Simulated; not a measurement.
A run. Input:

Input:
```yaml
crystal:
  lattice:
    - [5.0598400091, 0.0, 0.0]
    - [-2.5299200045, 4.3819499869, 0.0]
    - [0.0, 0.0, 3.09851]
  atoms:
    - { symbol: Zr, position: [0.0, 0.0, 0.0] }
    - { symbol: Zr, position: [0.6666666667, 0.3333333333, 0.416667] }
    - { symbol: Zr, position: [0.3333333333, 0.6666666667, 0.583333] }
kpoints:
  mp_grid: { grid: [8, 8, 11] }
basis: { xc_grid: 2 }
hamiltonian:
  xc: pbe
  pseudopotentials: { paw: { folder: ./paw }, kind: paw }
scf:
  occupations: { method: gaussian, width: 0.1 }
relax:
  f_tol: 0.02
  max_steps: 150
  cell: {}
output: { eigenvalues: true }
```

Output (shortened):

```
Pseudopotential: Zr, paw, valence charge 12
Functional definition: PBE
Crystal: 3 atoms, lattice volume = 68.700 Å³
Basis set: ecut = 420 eV, 1337 PW (Γ), exchange–correlation on 72×72×48 points (8 copies of the dense FFT grid, shifted against one another)
Bands: 22, of which v1, the nominal top of the filled ones, is band 18 counted from 1 (17 counted from 0)
Symmetry: 12 space group operations
Space group: P-3m1 (ITA 164), of the structure as read, at distance tolerance 4.1e-5 Å
k-points: 85 of 704
the search or the solves at the SCF's close seem to have found levels that the self-consistency loop had missed (the run counts 1) …
SCF 1 converged in 8 iterations: F = -12551.423827 eV  dr2 = 2.86e-9
relax step   1: F+E_penalty+E_count = -12551.42382727 eV  Δ(F+E_penalty+E_count) = +0.000e0 eV  max|allowed force component| = 5.224e-1 eV/Å  Δτ_max = 0.0000 Å  P = +0.594 GPa  Ω = 68.700 Å³  (8 SCF iters, dr2 threshold 1.00e-7 eV, accepted)
Crystal: 3 atoms, lattice volume = 70.008 Å³
Basis set: ecut = 420 eV, 1361 PW (Γ), exchange–correlation on 72×72×48 points (8 copies of the dense FFT grid, shifted against one another)
SCF 2 converged in 6 iterations: F = -12551.578128 eV  dr2 = 1.34e-7
relax step   2: F+E_penalty+E_count = -12551.57812762 eV  Δ(F+E_penalty+E_count) = -1.543e-1 eV  max|allowed force component| = 1.027e-1 eV/Å  Δτ_max = 0.1950 Å  P = -0.917 GPa  Ω = 70.008 Å³  energy of the carried Pulay correction = -4.446e-5 eV  (6 SCF …
Crystal: 3 atoms, lattice volume = 69.212 Å³
Basis set: ecut = 420 eV, 1349 PW (Γ), exchange–correlation on 72×72×48 points (8 copies of the dense FFT grid, shifted against one another)
SCF 3 converged in 6 iterations: F = -12551.590657 eV  dr2 = 7.75e-10
relax step   3: F+E_penalty+E_count = -12551.59065717 eV  Δ(F+E_penalty+E_count) = -1.253e-2 eV  max|allowed force component| = 1.208e-2 eV/Å  Δτ_max = 0.0564 Å  P = +0.185 GPa  Ω = 69.212 Å³  energy of the carried Pulay correction = -1.751e-5 eV  (6 SCF …
Crystal: 3 atoms, lattice volume = 69.343 Å³
SCF 4 converged in 6 iterations: F = -12551.590908 eV  dr2 = 3.18e-11
relax step   4: F+E_penalty+E_count = -12551.59090769 eV  Δ(F+E_penalty+E_count) = -2.505e-4 eV  max|allowed force component| = 2.509e-3 eV/Å  Δτ_max = 0.0082 Å  P = +0.008 GPa  Ω = 69.343 Å³  energy of the carried Pulay correction = -2.196e-5 eV  (6 SCF …
Crystal: 3 atoms, lattice volume = 69.343 Å³
SCF 5 converged in 8 iterations: F = -12551.590930 eV  dr2 = 2.57e-17
relax step   5: F+E_penalty+E_count = -12551.59092980 eV  Δ(F+E_penalty+E_count) = -2.210e-5 eV  max|allowed force component| = 2.507e-3 eV/Å  Δτ_max = 0.0000 Å  P = +0.008 GPa  Ω = 69.343 Å³  stress off target by 2.37e-2 GPa  SCF on the basis re-selected at …
SCF converged after 8 iterations
Stability not checked: this state was not tested for a lower state beside it, because too few of the mixer's solves of this state at the end of the SCF gave a …
Free energy (F): -12551.590930 eV
Harris-Foulkes:  -12551.590930 eV  (|F-HF|=0.00e0)
Internal energy: -12551.576893 eV  (E = F + TS)
E sigma→0 (E₀):  -12551.583912 eV
Entropy (-TS):   -0.014037 eV (-4.679 meV/atom)
Fermi energy:    13.965675 eV
--- Per-component energies (eV) ---
  E_band       = -289.039040
  E_kinetic    = 947.493577
  E_local      = -1811.603095  (includes V_loc(G=0)·N_el)
  E_nonlocal   = 225.480977
  E_hartree    = 590.243438
  E_xc         = -463.773123
  E_vxc        = -548.025026  (∫ρ·V_xc dr)
  E_paw        = -8891.769487  (= ΣΔE_a)
  E_vpaw       = -282.872274  (= ΣTr[D̂ρ^β])
  E_aug_tail   = -0.000075  (compensation charges beyond the density's cutoff)
  E_ewald      = -3147.649106
  E_smearing   = -0.014037  (= −TS)
  E_closure    =  0.000000  (closes the sum)
  Σ components = -12551.590930   (vs F -12551.590930, Δ=0.00e0)
--- Forces (eV/Å), atoms counted from 1 ---
  atom   1  Zr     0.00000000     0.00000000     0.00000000
  atom   2  Zr     0.00000000     0.00000000    -0.00250737
  atom   3  Zr     0.00000000     0.00000000     0.00250737
  max |Σ_I F_I| component: 0.0 eV/Å
--- Stress (GPa, compression-positive) ---
        0.000103       0.000000       0.000000
        0.000000       0.000103       0.000000
        0.000000       0.000000       0.023652
  P = ⅓ Tr σ = 0.0080 GPa (0.080 kbar)
--- Band table (eV; the first three rows and the last of 85) ---
  k-point 0: bands = ["-34.9105", "-34.6279", "-34.4362", "-13.0434", "-13.0434", "-13.0243", "-13.0243", "-12.5918", "-12.3137", "-12.1987", "-12.1702", "-12.1702", "8.4492", "11.6145", "13.4523", "13.4523", "13.4962", "13.4962", "13.7769", "14.7766", "15.5749", "15.5749"]
  k-point 1: bands = ["-34.9048", "-34.6244", "-34.4317", "-13.0321", "-13.0321", "-13.0178", "-13.0178", "-12.6371", "-12.3697", "-12.2450", "-12.1721", "-12.1721", "8.6319", "11.8119", "13.2507", "13.2507", "13.3679", "13.3679", "14.0739", "14.9790", "15.4883", "15.4883"]
  k-point 2: bands = ["-34.8894", "-34.6151", "-34.4199", "-13.0013", "-13.0013", "-13.0001", "-13.0001", "-12.7563", "-12.5185", "-12.3675", "-12.1780", "-12.1780", "9.1464", "12.3190", "12.7618", "12.7618", "13.0406", "13.0406", "14.9386", "15.4374", "15.4374", "15.5873"]
  k-point 84: bands = ["-34.8381", "-34.4986", "-34.4704", "-13.3160", "-13.0959", "-13.0256", "-12.8414", "-12.7261", "-12.6853", "-12.6259", "-12.5061", "-12.0983", "11.0497", "12.1023", "12.5381", "12.7065", "13.0493", "13.1177", "14.0750", "14.6069", "14.9974", "15.1953"]
--- Relaxed structure (4 steps of the walk, 4 accepted, 1 SCFs on fresh bases) ---
  F+E_penalty+E_count = -12551.59092980 eV   max|allowed force component| = 2.507e-3 eV/Å   (the final SCF, on the basis selected at the relaxed cell)
  cell:  # Å, volume = 69.3428 Å³
    - [5.0458837757161765, -2.8787921410205157e-11, 0.0]
    - [-2.522941887833157, 4.369863534328343, 0.0]
    - [0.0, 0.0, 3.144823919904683]
  atoms:
    - { symbol: Zr, position: [0.0, 0.0, -1.8661910358815545e-19] }
    - { symbol: Zr, position: [0.6666666666666666, 0.33333333333333337, 0.5004407122014916] }
    - { symbol: Zr, position: [0.33333333333333337, 0.6666666666666667, 0.49955928779850867] }
```

Cost: roughly 25 core-seconds on shared cores.

The start has space group P-3m1. Its two inner atoms relaxed to z ≈ 0.5, which is, within the force tolerance, the ω phase of zirconium (P6/mmm). This is a known high-pressure phase, computed here at zero pressure and temperature. The cell was relaxed with PBE under the symmetry of its start; its stability against distortions is not shown here. No spin polarisation was allowed. Spin–orbit coupling is left out wherever it is not named.

Potentials: the earlier of the program's two PAW sets.

The program is a plane-wave DFT code.
